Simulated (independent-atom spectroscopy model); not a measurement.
Simulated for a thin foil from relativistic binary-encounter-Bethe cross sections with tabulated yields, Coster-Kronig feeding and branching; no absorption or detector response. Only a fixed set of main lines is modelled (Kα, Kβ; from Sc Lℓ, Lη, Lα, Lβ1-4,6,15, Lγ1-3; from Gd Mα and Mβ, which are rough), and Siegbahn partners within 80 eV are merged at their weighted mean. Lines under 0.5 % are left out. Conditions: 200 keV beam, spectrum up to 20 keV.

Q: Every element of the compound shows at least one peak. Which elements are present, and in what ratio?

```
energy (keV)  relative intensity
       0.677               100.0
       1.041                20.3
       1.120                 1.3
       1.282                28.3
       1.317                11.9
       1.384                 1.7
      10.532                23.1
      11.724                 3.4
```

In this model the signal per atom, relative to the largest, is 0.590 for the peak at 0.677, 0.719 for the peak at 1.041, 1.00 for the peak at 1.282.

A: NaAsF₆. Assignments: 0.677 F Kα1,2, 1.041 Na Kα1,2, 1.120 As Lℓ, 1.282 As Lα1,2, 1.317 As Lβ1, 1.384 As Lβ3,4, 10.532 As Kα1,2, 11.724 As Kβ1,3. Intensity over signal per atom gives F 100.0/0.590 ≈ 170, Na 20.3/0.719 ≈ 28, As 28.3/1.00 ≈ 28, in the ratio 6 : 1 : 1.
